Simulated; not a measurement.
A geometry of CoCl$_{2}$ away from equilibrium: step 2 of the relaxation of a relaxed CoCl2 cell with one Co and one Cl atom exchanged in a cell of 6 atoms. Method: PBEsol (plane waves to 420 eV, PAW, scalar-relativistic). Γ-centred k-mesh 4×8×2 on the run's cell (coarser than for final values), Fermi–Dirac smearing 0.05 eV.

```yaml
crystal:
  lattice:
    - [6.88006, -0.02008, 0.02359]
    - [-1.72871, 2.99421, 0.00000]
    - [0.05670, 0.03273, 16.48556]
  atoms:
    - { symbol: Cl, position: [0.01762, 0.01762, 0.99442] }
    - { symbol: Co, position: [0.49583, 0.99583, 0.00165] }
    - { symbol: Co, position: [0.34292, 0.34292, 0.92383] }
    - { symbol: Cl, position: [0.80580, 0.30580, 0.91229] }
    - { symbol: Cl, position: [0.18497, 0.68497, 0.08563] }
    - { symbol: Cl, position: [0.65286, 0.65286, 0.08218] }
```
Spin-polarised start, with parallel moments on Co.

Give the Cartesian forces on all atoms (eV/Å).


```json
[
 {"atom": "Cl1", "Fx": "2.41", "Fy": "1.39", "Fz": "-2.02"},
 {"atom": "Co2", "Fx": "-0.33", "Fy": "-0.19", "Fz": "0.37"},
 {"atom": "Co3", "Fx": "-0.38", "Fy": "-0.22", "Fz": "1.44"},
 {"atom": "Cl4", "Fx": "-2.14", "Fy": "-1.24", "Fz": "-0.96"},
 {"atom": "Cl5", "Fx": "1.22", "Fy": "0.71", "Fz": "0.88"},
 {"atom": "Cl6", "Fx": "-0.79", "Fy": "-0.45", "Fz": "0.30"}
]
```

What is the pressure?

+0.8 GPa, compression positive.

How much energy per atom can still be gained by relaxing?

0.80 eV/atom; the path ends in Pm (No. 6).

Spin state reached: ferromagnetic (net 1.00 μB/atom), from parallel starting moments; other spin orders were not run from this start. The d or f electrons are treated with no Hubbard U. Without a van der Waals term the distances between weakly bound units are poorly fixed.

The run could not lose the symmetry of its start.

Of the parent cell (P-3m1 (No. 164)): The relaxation started from an entry of Materials Project.

The runs began from a structure in Materials Project; this end point is another cell, not compared with measured phases.
